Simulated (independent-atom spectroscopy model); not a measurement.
## Data sheet for CaSi from an independent-atom model

Density 2.337 g/cm³ (from a cell in the Crystallography Open Database); formula mass 68.2 g/mol; mass fractions Ca 58.8 %, Si 41.2 %.

**Neutron scattering length density.** Computed from tabulated neutron scattering lengths and cross sections; absorption goes as the wavelength, and magnetic scattering is left out.

Wavelength 1.798 Å.

| Quantity | Value |
| --- | --- |
| Scattering length density | 1.83 × 10⁻⁶ Å⁻² |
| Critical q | 0.00958 Å⁻¹ |
| Absorption coefficient | 0.0124 cm⁻¹ |
| Incoherent coefficient | 0.00111 cm⁻¹ |
| N × coherent cross section (no crystal structure) | 0.102 cm⁻¹ |
| 1/e length, absorption and incoherent | 740 mm |
| X-ray scattering length density at Cu Kα (rₑNΣf₁, Henke) | 20.2 × 10⁻⁶ Å⁻² |

**Ion backscattering.** Simulated ion backscattering from a thin film (Rutherford cross sections with L'Ecuyer screening, mean atomic weights, no energy loss or resonances); ideal resolution, and atoms about as light as the ion give no peak.

Conditions: 2 MeV ⁴He ions, scattering angle 170°.

```csv
energy (keV),assignment,relative intensity,kinematic factor,cross section (b/sr)
1131,Si,48.0,0.5657,0.247
1344,Ca,100.0,0.6718,0.515
```
